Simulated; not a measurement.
# Computed properties of ReC

ReC:
```yaml
crystal:
  lattice:
    - [2.85564, 0.00000, 0.00000]
    - [-1.42782, 2.47306, 0.00000]
    - [0.00000, 0.00000, 2.79472]
  atoms:
    - { symbol: Re, position: [0.00000, 0.00000, 0.00000] }
    - { symbol: C, position: [0.66667, 0.33333, 0.50000] }
```

Space group P-6m2 (No. 187); conventional cell a = b = 2.8556 Å, c = 2.7947 Å, α = β = 90.00°, γ = 120.00°.

Method: PBEsol in a plane-wave PAW code. Geometry: relaxed at this level of theory. Other levels are named where they apply.

### Cell and energy

- Volume per atom: 9.87 Å³
- Density: 16.68 g/cm³
- Formation energy from the elements (no fitted shifts): 0.13 eV/atom

### Electronic structure

- Electronic character: metallic (no gap)
- Density of states at the Fermi level: 0.39 states/eV per atom (mean over ±0.08 eV)
- Gap with spin–orbit coupling: none (metallic)

### Mechanics

- Bulk modulus (Birch–Murnaghan fit): 437 GPa
- Pressure derivative B′: 4.4

### Phonons

Highest zone-centre frequency: 606 cm^-1
Zone-centre stability: no imaginary mode at Γ

A made-up cell: these elements were put on the sites of a structure type; the Crystallography Open Database copy checked does not list it. Its standing as an ambient phase is unchecked. Symmetry was held in the PBEsol relaxation. No spin polarisation was allowed. As this level gives no gap, phonon frequencies hold no LO–TO term and depend on the k-mesh and smearing (Fermi–Dirac, 0.1 eV here). The references are the lowest solids computed at this level, not always the standard phases. Scalar-relativistic: spin–orbit coupling is off unless named, which matters more the heavier the elements.

Potentials: the earlier of the program's two PAW sets. The files were generated under PBE; for other functionals the program regenerates the frozen cores, and for LDA and PBEsol the local potential too.
